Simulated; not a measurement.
# Energy over volume and axial ratio for AlB2 (space group P6/mmm)

AlB$_{2}$ (space group P6/mmm)

```yaml
crystal:
  lattice:
    - [3.00770, 0.00000, 0.00000]
    - [-1.50385, 2.60475, 0.00000]
    - [0.00000, 0.00000, 3.28931]
  atoms:
    - { symbol: Al, position: [0.00000, 0.00000, 0.00000] }
    - { symbol: B, position: [0.66667, 0.33333, 0.50000] }
    - { symbol: B, position: [0.33333, 0.66667, 0.50000] }
```

Grid over V/V₀ and (c/a)/(c/a)₀, subscript 0 meaning the relaxed cell; the conventional c axis lies along z; no internal relaxation.

Computed with PBE (plane waves to 420 eV, PAW, scalar-relativistic). k mesh 18×18×14 (Γ-centred), Fermi-Dirac smearing 0.05 eV. The energy includes the smearing's −TS. Compression counts positive. With partly filled bands, the response to shear is sensitive to the k mesh, so small differences along c/a are uncertain. AlB2 was relaxed with its symmetry unable to fall. The PAW data are the program's earlier set. ΔE is measured from the relaxed starting cell.

ΔE (meV/atom), with V/V₀ across and (c/a)/(c/a)₀ down:

```
(c/a)/(c/a)₀ \ V/V₀  0.920  0.947  0.973  1.000  1.027  1.053  1.080
-------------------  -----  -----  -----  -----  -----  -----  -----
0.920                   82     67     61     63     72     87    107
0.947                   50     33     26     26     33     47     66
0.973                   36     17      7      6     11     23     41
1.000                   37     16      4      0      3     13     29
1.027                   51     27     12      6      7     14     28
1.053                   75     48     31     22     20     25     36
1.080                  110     80     59     47     42     44     52
```

σzz − σxx (GPa), with V/V₀ across and (c/a)/(c/a)₀ down:

```tsv
(c/a)/(c/a)₀ \ V/V₀	0.920	0.947	0.973	1.000	1.027	1.053	1.080
0.920	43.3	43.7	44.0	44.2	44.3	44.3	44.2
0.947	24.3	25.6	26.7	27.7	28.5	29.3	30.0
0.973	6.8	9.1	11.1	12.9	14.5	16.0	17.2
1.000	-8.6	-5.4	-2.6	0.0	2.3	4.2	6.0
1.027	-22.3	-18.5	-15.0	-11.8	-8.8	-6.0	-3.5
1.053	-35.7	-31.1	-26.9	-23.0	-19.4	-16.0	-12.9
1.080	-48.4	-42.8	-37.7	-33.1	-29.0	-25.3	-22.0
```

What the scan shows:

* **Modulus against c/a change at fixed volume, (3/4V)·∂²E/∂(ln c/a)² (fit, atoms clamped)**: 230 GPa
* **Lowest place on the grid**: V/V₀ = 1.000, (c/a)/(c/a)₀ = 1.000 (0 meV/atom)
* **Highest place on the grid**: V/V₀ = 0.920, (c/a)/(c/a)₀ = 1.080 (110 meV/atom)

The 49 points together took roughly 3 core-minutes.

(A scan under strain: stresses follow from slopes of the energy per volume, elastic moduli from its curvatures.)
